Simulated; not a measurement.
**Question.** Each is relaxed and computed with DFT-PBEsol with PAW potentials. Which is the only metal?
A. SiGeC2, P-4m2 (Si on 1a, C on 2g, Ge on 1c)
B. NaCl, CsCl type
C. CaO, CsCl type
D. TiC, CsCl type

**Answer.** D, TiC, CsCl type. TiC: metal; CaO: gap 2.69 eV (indirect); NaCl: gap 4.00 eV (indirect); SiGeC2: gap 1.38 eV (indirect). Constructed cells (a structure type filled with these elements, in neither database checked): TiC, CsCl type. Typed or built starts, not in the databases checked: SiGeC2, P-4m2 (Si on 1a, C on 2g, Ge on 1c). Not the usual ambient phase: TiC, CsCl type; CaO, CsCl type; NaCl, CsCl type. Unstable at this level: TiC, CsCl type; CaO, CsCl type; NaCl, CsCl type. All cells were relaxed under the symmetry of their starts (and spin orders); stability against distortions was not tested throughout. Rows with no word on spin ran without spin polarisation. Scalar-relativistic: spin–orbit coupling is off unless named, which matters more the heavier the elements.

Potentials: the earlier of the program's two PAW sets. The files were generated under PBE; for other functionals the program regenerates the frozen cores, and for LDA and PBEsol the local potential too.
